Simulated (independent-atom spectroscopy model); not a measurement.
Calculated: specular X-ray reflectivity by Parratt recursion with Névot-Croce roughness and Henke factors; no beam divergence or background; θ is the grazing angle of incidence, not 2θ. Photon energy 6930.3 eV (λ = 1.7890 Å).

**Question.** A film of Au lies on Si (density 2.33 g/cm³, roughness 0.69 nm). What thickness, density and surface roughness give this curve?

```csv
θ (°),log₁₀ R
0.09,-0.02
0.13,-0.02
0.17,-0.03
0.21,-0.04
0.25,-0.05
0.29,-0.06
0.33,-0.07
0.37,-0.08
0.41,-0.09
0.45,-0.11
0.49,-0.13
0.53,-0.17
0.57,-0.22
0.61,-0.32
0.65,-0.52
0.69,-0.73
0.73,-1.02
0.77,-1.06
0.81,-1.24
0.85,-1.54
0.89,-1.42
0.93,-1.52
0.97,-1.90
1.01,-1.83
1.05,-1.72
1.09,-1.96
1.13,-2.28
1.17,-2.08
1.21,-2.02
1.25,-2.28
1.29,-2.56
1.33,-2.34
1.37,-2.27
1.41,-2.49
1.45,-2.78
1.49,-2.62
1.53,-2.50
1.57,-2.65
1.61,-2.95
1.65,-2.89
1.69,-2.73
1.73,-2.80
1.77,-3.05
1.81,-3.13
1.85,-2.97
1.89,-2.95
1.93,-3.13
1.97,-3.29
2.01,-3.20
2.05,-3.12
```

**Answer.** The curve was made with thickness 27.5 nm, density 18.5 g/cm³ and roughness 0.12 nm. In a fit the fringe spacing fixes the thickness, the fringe contrast, and the critical angle where the film's is the higher one, the density, and the decay at high angle the roughness. Three successive clear minima on this grid, from 1.61° to 1.97°, give λ/(2Δsin θ) ≈ 28 nm without a refraction correction.
